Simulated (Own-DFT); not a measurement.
## Calculated data, GaAs (twinned zincblende, atoms displaced)

Computed with Own-DFT development build. A calculation, not a measurement: plane-wave PBE density functional theory by an unreviewed code, no spin, of a simulated periodic cell, stress positive in tension, free energy of the whole cell less one offset for each atom, forces on such cells moved up to 12 meV/angstrom on a denser k mesh; offsets are fitted by least squares, one for each functional and potential file, so energies compare only between cells with the same atoms and settings and are not formation energies; the far tail of each file's local potential was reset to the Coulomb form; each entry is a single point on an unrelaxed cell, so the pressure reflects the starting lattice, mostly measured values (interpolated for alloys), from which strain is counted, and rises with the displacements; printed positions are rounded, which can move forces by about a meV/angstrom; the program, named Own-DFT, is a retired in-house code; no spin-orbit coupling; before rounding, a Quantum ESPRESSO 7.3.1 run of the same cell and cutoff gave forces within 1 meV/angstrom rms on each cell, which checks the program and not the settings.

Common to all runs: functional PBE; potential files PseudoDojo norm-conserving, scalar-relativistic, standard set; wave cutoff 42 hartree; occupations Fermi-Dirac; smearing width 0.1 eV; k mesh 4 x 4 x 2 centred on Gamma.

```yaml
- entry: 1
  formula: GaAs
  kind: "twinned zincblende, atoms displaced"
  structure:
    cell_angstrom:
      - [5.6533, -5.6533, 0.0]
      - [0.0, 5.6533, -5.6533]
      - [11.3066, 11.3066, 11.3066]
    atoms_fractional:
      - [Ga, 0.99257, 0.00096, 0.43595]
      - [As, 0.99938, 0.00451, 0.06218]
      - [Ga, 0.16574, 0.33204, 0.10212]
      - [As, 0.16568, 0.33256, 0.22747]
      - [Ga, 0.33201, 0.16881, 0.27221]
      - [As, 0.33505, 0.16917, 0.397]
      - [Ga, 0.00153, 0.50269, 0.43552]
      - [As, 0.00323, 0.50417, 0.06117]
      - [Ga, 0.1678, 0.82948, 0.10683]
      - [As, 0.16564, 0.83243, 0.22763]
      - [Ga, 0.3274, 0.66584, 0.27141]
      - [As, 0.33251, 0.67122, 0.39602]
      - [Ga, 0.50435, 0.00346, 0.43894]
      - [As, 0.49303, 0.99952, 0.06209]
      - [Ga, 0.67137, 0.33955, 0.10591]
      - [As, 0.67319, 0.33379, 0.23141]
      - [Ga, 0.82926, 0.16563, 0.27138]
      - [As, 0.83665, 0.17398, 0.39775]
      - [Ga, 0.50129, 0.49779, 0.43917]
      - [As, 0.49607, 0.50133, 0.06306]
      - [Ga, 0.6626, 0.83153, 0.10435]
      - [As, 0.66709, 0.83278, 0.22974]
      - [Ga, 0.8287, 0.66374, 0.26907]
      - [As, 0.83302, 0.6589, 0.39664]
      - [Ga, 0.99703, 0.0056, 0.93844]
      - [As, 0.00651, 0.0041, 0.5612]
      - [Ga, 0.83965, 0.66933, 0.60348]
      - [As, 0.82578, 0.65958, 0.72759]
      - [Ga, 0.67046, 0.8305, 0.77364]
      - [As, 0.66664, 0.83538, 0.8944]
      - [Ga, 0.0024, 0.49952, 0.93834]
      - [As, 0.00077, 0.49308, 0.56152]
      - [Ga, 0.83426, 0.16233, 0.60685]
      - [As, 0.82807, 0.165, 0.7284]
      - [Ga, 0.6595, 0.32552, 0.77088]
      - [As, 0.66424, 0.33144, 0.89656]
      - [Ga, 0.5011, 0.99848, 0.93583]
      - [As, 0.50259, 0.99857, 0.56306]
      - [Ga, 0.33455, 0.6707, 0.60522]
      - [As, 0.33666, 0.66184, 0.7295]
      - [Ga, 0.16109, 0.82934, 0.77068]
      - [As, 0.17287, 0.83691, 0.89635]
      - [Ga, 0.50744, 0.50267, 0.93568]
      - [As, 0.5045, 0.50319, 0.56364]
      - [Ga, 0.33265, 0.16419, 0.60347]
      - [As, 0.33569, 0.17107, 0.72916]
      - [Ga, 0.16387, 0.3323, 0.77253]
      - [As, 0.16389, 0.33355, 0.89584]
  results:
    "free_energy_of_cell_above_offsets [eV]": "-19.293"
    "pressure [GPa]": 3.53
    "stress_xx [GPa]": -3.57
    "stress_yy [GPa]": -3.52
    "stress_zz [GPa]": -3.49
    "stress_yz [GPa]": -0.15
    "stress_xz [GPa]": -0.25
    "stress_xy [GPa]": -0.32
    force_element: [Ga, As, Ga, As, Ga, As, Ga, As, Ga, As, Ga, As, Ga, As, Ga, As, Ga, As, Ga, As, Ga, As, Ga, As, Ga, As, Ga, As, Ga, As, Ga, As, Ga, As, Ga, As, Ga, As, Ga, As, Ga, As, Ga, As, Ga, As, Ga, As]
    "force_x [eV/angstrom]": [0.335, 0.037, 0.075, 0.027, 0.01, -0.334, 0.592, 0.067, -0.59, 0.375, 0.155, 0.32, -0.265, 0.546, -0.311, -0.848, 0.55, -0.631, -0.168, 0.195, 0.076, -0.343, 0.6, -0.417, 0.077, -0.265, -0.086, 0.48, -0.608, 0.447, -0.342, 0.15, -0.242, 0.567, 0.391, 0.222, 0.186, 0.132, -0.171, 0.013, 0.124, -0.697, -0.251, -0.068, 0.444, -0.662, -0.331, 0.438]
    "force_y [eV/angstrom]": [-0.549, -0.214, 0.39, 0.219, -0.274, -0.037, 0.13, 0.233, 0.048, 0.657, -0.336, -0.43, 0.028, -0.154, -0.13, 0.228, -0.397, -0.373, 0.276, -0.522, 0.206, 0.262, 0.16, 0.392, -0.609, 0.198, -0.229, -0.031, -0.272, 0.076, 0.1, 0.303, -0.298, 0.008, 0.106, -0.477, 0.354, 0.22, -0.285, 0.549, -0.237, 0.346, 0.562, 0.103, 0.054, 0.005, -0.198, -0.166]
    "force_z [eV/angstrom]": [0.24, 0.739, 0.025, 0.094, -0.072, 0.238, 0.242, 0.465, -0.694, 0.241, -0.02, 0.087, -0.057, -0.209, 0.138, -0.095, 0.227, -0.061, -0.31, -0.098, -0.331, 0.02, 0.066, -0.87, 0.161, 0.331, -0.04, 0.068, -0.592, 0.372, -0.489, -0.105, -0.358, 0.511, -0.214, -0.244, 0.13, -0.08, 0.318, -0.191, -0.122, 0.093, 0.261, 0.121, -0.217, 0.507, -0.125, -0.106]
- entry: 2
  formula: GaAs
  kind: "twinned zincblende, atoms displaced"
  structure:
    cell_angstrom:
      - [5.6533, -5.6533, 0.0]
      - [0.0, 5.6533, -5.6533]
      - [11.3066, 11.3066, 11.3066]
    atoms_fractional:
      - [Ga, 0.99968, 0.99755, 0.43746]
      - [As, 0.99547, 0.0012, 0.06219]
      - [Ga, 0.1664, 0.33891, 0.10454]
      - [As, 0.16713, 0.33399, 0.22938]
      - [Ga, 0.33158, 0.17104, 0.27032]
      - [As, 0.33249, 0.17076, 0.39508]
      - [Ga, 0.00064, 0.50554, 0.43314]
      - [As, 0.00019, 0.49536, 0.0607]
      - [Ga, 0.16964, 0.82982, 0.10495]
      - [As, 0.16443, 0.83565, 0.22582]
      - [Ga, 0.34322, 0.67035, 0.27346]
      - [As, 0.32605, 0.6517, 0.39734]
      - [Ga, 0.49773, 0.00313, 0.43707]
      - [As, 0.49127, 0.99563, 0.06239]
      - [Ga, 0.66358, 0.32998, 0.10658]
      - [As, 0.66869, 0.32961, 0.22626]
      - [Ga, 0.83472, 0.16841, 0.2695]
      - [As, 0.82595, 0.16204, 0.39529]
      - [Ga, 0.49939, 0.50126, 0.4409]
      - [As, 0.49991, 0.49758, 0.06439]
      - [Ga, 0.67543, 0.83845, 0.10487]
      - [As, 0.66805, 0.83627, 0.22689]
      - [Ga, 0.83107, 0.66361, 0.27128]
      - [As, 0.83585, 0.6724, 0.3932]
      - [Ga, 0.00115, 0.99917, 0.9374]
      - [As, 0.00078, 0.99833, 0.56263]
      - [Ga, 0.82713, 0.66046, 0.60318]
      - [As, 0.83786, 0.67021, 0.72739]
      - [Ga, 0.65971, 0.83271, 0.77187]
      - [As, 0.66233, 0.82433, 0.89409]
      - [Ga, 0.99709, 0.49846, 0.93965]
      - [As, 0.99348, 0.49882, 0.56129]
      - [Ga, 0.84047, 0.17306, 0.60396]
      - [As, 0.83457, 0.16792, 0.73095]
      - [Ga, 0.66622, 0.33326, 0.77152]
      - [As, 0.66687, 0.34102, 0.89511]
      - [Ga, 0.49734, 0.00448, 0.9357]
      - [As, 0.49478, 0.99389, 0.56092]
      - [Ga, 0.33011, 0.66286, 0.60581]
      - [As, 0.33113, 0.66786, 0.72792]
      - [Ga, 0.17072, 0.83963, 0.77046]
      - [As, 0.1621, 0.82621, 0.89715]
      - [Ga, 0.50375, 0.50376, 0.94154]
      - [As, 0.49466, 0.49711, 0.56563]
      - [Ga, 0.33068, 0.16478, 0.60323]
      - [As, 0.33475, 0.16595, 0.73029]
      - [Ga, 0.16844, 0.34097, 0.77075]
      - [As, 0.16544, 0.32806, 0.89824]
  results:
    "free_energy_of_cell_above_offsets [eV]": "-19.095"
    "pressure [GPa]": 3.58
    "stress_xx [GPa]": -3.45
    "stress_yy [GPa]": -3.43
    "stress_zz [GPa]": -3.86
    "stress_yz [GPa]": -0.61
    "stress_xz [GPa]": -0.36
    "stress_xy [GPa]": -0.2
    force_element: [Ga, As, Ga, As, Ga, As, Ga, As, Ga, As, Ga, As, Ga, As, Ga, As, Ga, As, Ga, As, Ga, As, Ga, As, Ga, As, Ga, As, Ga, As, Ga, As, Ga, As, Ga, As, Ga, As, Ga, As, Ga, As, Ga, As, Ga, As, Ga, As]
    "force_x [eV/angstrom]": [0.035, 0.743, 0.05, 0.028, 0.05, 0.046, -0.274, 0.128, -0.913, 0.856, -0.741, 0.528, -0.478, 0.605, -0.441, 0.398, 0.134, 0.265, 0.162, 0.361, -0.954, 0.469, -0.381, -0.125, -0.417, -0.28, 0.348, -0.12, 0.074, 0.477, -0.349, 0.205, -0.456, -0.241, 0.059, 0.106, 0.214, 0.657, -0.508, 0.247, -0.133, -0.084, -0.608, -0.102, 0.336, -0.21, 0.236, -0.001]
    "force_y [eV/angstrom]": [0.289, -0.476, -0.345, 0.223, -0.511, -0.09, 0.259, 0.997, 0.152, 0.318, 0.168, 0.225, -0.285, -0.505, -0.741, 0.996, 0.015, -0.19, -0.465, 0.309, 0.16, 0.09, -0.411, 0.36, -0.004, 0.124, 0.228, 0.41, -0.721, 0.764, -0.693, -0.397, 0.147, -0.148, -0.07, -0.11, -0.288, 0.184, 0.105, 0.273, 0.137, -0.15, -0.128, -0.179, -0.135, 0.201, -0.108, 0.016]
    "force_z [eV/angstrom]": [-0.38, -0.06, 0.381, -0.417, 0.138, 0.072, 0.882, 0.263, -0.234, 0.85, -0.236, -1.137, 0.359, -0.331, -0.479, 0.402, 0.313, -0.313, 0.02, -0.105, 0.074, 0.431, -0.548, 0.598, 0.247, 0.121, -0.144, 0.275, -0.193, -0.309, -0.091, -0.382, 0.537, -0.099, -0.467, 0.374, 0.173, 0.008, -0.374, 0.054, 0.534, -0.503, 0.11, -0.18, 0.467, -0.596, 0.614, -0.716]
- entry: 3
  formula: GaAs
  kind: "twinned zincblende, atoms displaced"
  structure:
    cell_angstrom:
      - [5.6533, -5.6533, 0.0]
      - [0.0, 5.6533, -5.6533]
      - [11.3066, 11.3066, 11.3066]
    atoms_fractional:
      - [Ga, 0.99791, 0.0029, 0.43988]
      - [As, 0.00015, 0.0036, 0.06449]
      - [Ga, 0.16898, 0.33614, 0.10455]
      - [As, 0.15409, 0.32497, 0.23078]
      - [Ga, 0.32937, 0.16103, 0.27077]
      - [As, 0.33197, 0.17063, 0.39869]
      - [Ga, 0.99517, 0.49189, 0.43781]
      - [As, 0.99498, 0.4953, 0.06085]
      - [Ga, 0.17326, 0.83971, 0.1041]
      - [As, 0.16568, 0.83588, 0.22939]
      - [Ga, 0.32378, 0.66484, 0.27438]
      - [As, 0.33539, 0.66578, 0.39547]
      - [Ga, 0.50254, 0.99878, 0.43903]
      - [As, 0.50287, 0.00075, 0.0606]
      - [Ga, 0.66997, 0.33918, 0.10542]
      - [As, 0.66772, 0.34141, 0.2298]
      - [Ga, 0.84172, 0.1751, 0.27151]
      - [As, 0.83009, 0.16808, 0.39636]
      - [Ga, 0.50154, 0.50159, 0.43409]
      - [As, 0.50309, 0.50065, 0.06182]
      - [Ga, 0.67166, 0.83417, 0.10704]
      - [As, 0.66036, 0.83404, 0.23214]
      - [Ga, 0.83419, 0.66372, 0.2738]
      - [As, 0.83231, 0.6565, 0.39762]
      - [Ga, 0.99481, 0.99419, 0.93683]
      - [As, 0.00391, 0.00449, 0.56195]
      - [Ga, 0.83447, 0.66585, 0.60353]
      - [As, 0.84242, 0.67381, 0.73004]
      - [Ga, 0.66344, 0.83183, 0.77204]
      - [As, 0.6689, 0.82907, 0.89568]
      - [Ga, 0.99818, 0.49553, 0.93558]
      - [As, 0.00248, 0.50448, 0.56097]
      - [Ga, 0.83437, 0.16582, 0.6059]
      - [As, 0.83271, 0.16241, 0.73055]
      - [Ga, 0.67123, 0.33795, 0.76979]
      - [As, 0.66525, 0.32919, 0.89753]
      - [Ga, 0.50391, 0.00525, 0.93794]
      - [As, 0.50302, 0.9958, 0.56191]
      - [Ga, 0.32707, 0.65926, 0.60158]
      - [As, 0.33057, 0.66936, 0.72883]
      - [Ga, 0.16373, 0.83375, 0.77113]
      - [As, 0.16262, 0.83061, 0.89695]
      - [Ga, 0.50091, 0.5009, 0.93809]
      - [As, 0.51292, 0.50196, 0.5653]
      - [Ga, 0.33562, 0.16411, 0.60555]
      - [As, 0.33579, 0.17097, 0.72862]
      - [Ga, 0.16044, 0.32471, 0.76817]
      - [As, 0.16231, 0.33014, 0.89558]
  results:
    "free_energy_of_cell_above_offsets [eV]": "-19.077"
    "pressure [GPa]": 3.6
    "stress_xx [GPa]": -3.99
    "stress_yy [GPa]": -3.45
    "stress_zz [GPa]": -3.37
    "stress_yz [GPa]": -0.43
    "stress_xz [GPa]": 0.12
    "stress_xy [GPa]": 0.05
    force_element: [Ga, As, Ga, As, Ga, As, Ga, As, Ga, As, Ga, As, Ga, As, Ga, As, Ga, As, Ga, As, Ga, As, Ga, As, Ga, As, Ga, As, Ga, As, Ga, As, Ga, As, Ga, As, Ga, As, Ga, As, Ga, As, Ga, As, Ga, As, Ga, As]
    "force_x [eV/angstrom]": [-0.442, -0.051, -0.018, 1.007, 0.461, -0.399, 0.454, 0.666, -0.418, -0.204, -0.325, 0.012, -0.487, 0.657, -0.277, -0.184, -1.116, -0.089, 0.535, 0.161, -0.302, 0.232, -0.179, 0.281, 0.535, 0.286, 0.839, -0.855, -0.188, -0.356, 0.134, -0.181, -0.026, -0.434, 0.173, -0.371, -0.52, 0.182, 0.856, -0.159, 0.715, 0.234, -0.4, -1.366, -0.072, 0.19, 0.71, 0.098]
    "force_y [eV/angstrom]": [-0.533, -0.41, 0.184, -0.733, 0.491, -0.735, -0.19, 0.181, -0.208, -0.231, -0.682, 0.7, 0.18, 0.377, -0.234, -0.313, 0.649, -0.519, 0.455, 0.487, 0.21, -0.138, 0.408, 0.372, 0.246, 0.274, 0.224, 0.105, -0.286, 0.548, 0.201, 0.049, -0.01, 0.177, 0.209, -0.079, -0.481, 0.414, -0.073, -0.338, 0.004, -0.346, -0.162, 0.091, -0.299, -0.198, 0.484, -0.525]
    "force_z [eV/angstrom]": [-0.078, -0.062, -0.046, -1.027, -0.193, 0.198, -0.332, -0.324, 0.242, 0.305, -0.329, 0.264, -0.256, 0.313, 0.298, 0.561, 0.705, 0.193, 0.535, 0.101, 0.039, 0.144, -0.628, -0.825, -0.051, 0.504, -0.275, 0.064, 0.101, -0.127, 0.005, 0.726, -0.25, -0.162, 0.211, -0.782, 0.449, 0.226, 0.034, 0.234, -0.165, -0.242, 0.156, -0.096, -0.293, 0.403, -0.363, -0.11]
- entry: 4
  formula: GaAs
  kind: "twinned zincblende, atoms displaced"
  structure:
    cell_angstrom:
      - [5.6533, -5.6533, 0.0]
      - [0.0, 5.6533, -5.6533]
      - [11.3066, 11.3066, 11.3066]
    atoms_fractional:
      - [Ga, 0.00591, 0.00291, 0.43971]
      - [As, 0.99564, 0.99849, 0.06319]
      - [Ga, 0.16774, 0.33122, 0.10486]
      - [As, 0.17074, 0.33504, 0.23057]
      - [Ga, 0.3275, 0.1651, 0.26852]
      - [As, 0.334, 0.16889, 0.3964]
      - [Ga, 0.00088, 0.50148, 0.43736]
      - [As, 0.99356, 0.50259, 0.06171]
      - [Ga, 0.16407, 0.8317, 0.10428]
      - [As, 0.17054, 0.82707, 0.23167]
      - [Ga, 0.33918, 0.6663, 0.27169]
      - [As, 0.33918, 0.67391, 0.39468]
      - [Ga, 0.5036, 0.00248, 0.43866]
      - [As, 0.51007, 0.00419, 0.06071]
      - [Ga, 0.66191, 0.33011, 0.10438]
      - [As, 0.65818, 0.33358, 0.2282]
      - [Ga, 0.82997, 0.16349, 0.26988]
      - [As, 0.83703, 0.16955, 0.39598]
      - [Ga, 0.50205, 0.50741, 0.43658]
      - [As, 0.50437, 0.50435, 0.06409]
      - [Ga, 0.66715, 0.83725, 0.10451]
      - [As, 0.66391, 0.83212, 0.22726]
      - [Ga, 0.82479, 0.65737, 0.27121]
      - [As, 0.83544, 0.6607, 0.39448]
      - [Ga, 0.99977, 0.99989, 0.93768]
      - [As, 0.99468, 0.00245, 0.56321]
      - [Ga, 0.82784, 0.66256, 0.60599]
      - [As, 0.83811, 0.66461, 0.73035]
      - [Ga, 0.66384, 0.83146, 0.76921]
      - [As, 0.66931, 0.83638, 0.89732]
      - [Ga, 0.99656, 0.49289, 0.93564]
      - [As, 0.99977, 0.50457, 0.56474]
      - [Ga, 0.83778, 0.16949, 0.60279]
      - [As, 0.83592, 0.16631, 0.73251]
      - [Ga, 0.67148, 0.33786, 0.76977]
      - [As, 0.66766, 0.33567, 0.89746]
      - [Ga, 0.50438, 0.99886, 0.93619]
      - [As, 0.5, 0.99815, 0.56365]
      - [Ga, 0.33041, 0.66609, 0.60413]
      - [As, 0.33781, 0.67239, 0.7297]
      - [Ga, 0.164, 0.83371, 0.76964]
      - [As, 0.15781, 0.82831, 0.89333]
      - [Ga, 0.49695, 0.49789, 0.93792]
      - [As, 0.50562, 0.50195, 0.56144]
      - [Ga, 0.33513, 0.17399, 0.60325]
      - [As, 0.33359, 0.1702, 0.73042]
      - [Ga, 0.17127, 0.32722, 0.772]
      - [As, 0.15893, 0.33036, 0.89434]
  results:
    "free_energy_of_cell_above_offsets [eV]": "-19.180"
    "pressure [GPa]": 3.57
    "stress_xx [GPa]": -3.57
    "stress_yy [GPa]": -3.77
    "stress_zz [GPa]": -3.37
    "stress_yz [GPa]": 0.15
    "stress_xz [GPa]": -0.04
    "stress_xy [GPa]": 0.0
    force_element: [Ga, As, Ga, As, Ga, As, Ga, As, Ga, As, Ga, As, Ga, As, Ga, As, Ga, As, Ga, As, Ga, As, Ga, As, Ga, As, Ga, As, Ga, As, Ga, As, Ga, As, Ga, As, Ga, As, Ga, As, Ga, As, Ga, As, Ga, As, Ga, As]
    "force_x [eV/angstrom]": [-0.599, 0.367, -0.142, -0.68, 0.379, 0.044, 0.358, 0.374, 0.479, -0.728, -0.121, -0.053, -0.022, -0.635, 0.135, 0.253, 0.114, -0.094, -0.019, -0.444, -0.105, 0.553, 0.303, 0.133, 0.085, 0.483, 0.361, -0.548, 0.676, -0.527, 0.285, -0.298, 0.096, -0.372, 0.094, -0.686, -0.587, 0.047, 0.395, -0.583, 0.479, 0.748, -0.042, -0.348, -0.069, 0.025, -0.291, 0.728]
    "force_y [eV/angstrom]": [-0.264, -0.216, 0.327, 0.252, 0.0, -0.243, -0.195, -0.518, -0.07, 0.258, -0.022, 0.269, 0.105, 0.596, -0.023, -0.544, 0.233, -0.208, -0.355, 0.03, -0.184, -0.055, -0.089, 0.753, -0.033, -0.559, 0.127, 0.404, 0.046, -0.624, 0.534, -0.368, 0.848, -0.444, 0.191, -0.258, 0.398, 0.274, -0.197, -0.131, -0.149, -0.072, 0.237, 0.535, -0.072, -0.885, 0.629, -0.268]
    "force_z [eV/angstrom]": [-0.034, -0.138, -0.376, -0.096, 0.669, -0.261, 0.139, 0.345, -0.136, -0.288, 0.004, 0.346, -0.278, 0.417, -0.224, 0.419, -0.21, 0.142, 0.18, 0.066, 0.113, 0.165, -0.676, -0.356, 0.052, 0.456, -0.387, -0.413, 0.243, 0.082, -0.229, -0.152, 0.354, -0.534, 0.713, -0.103, -0.114, -0.186, 0.134, 0.51, -0.144, 0.077, -0.081, -0.071, 0.483, -0.086, -0.725, 0.19]
```
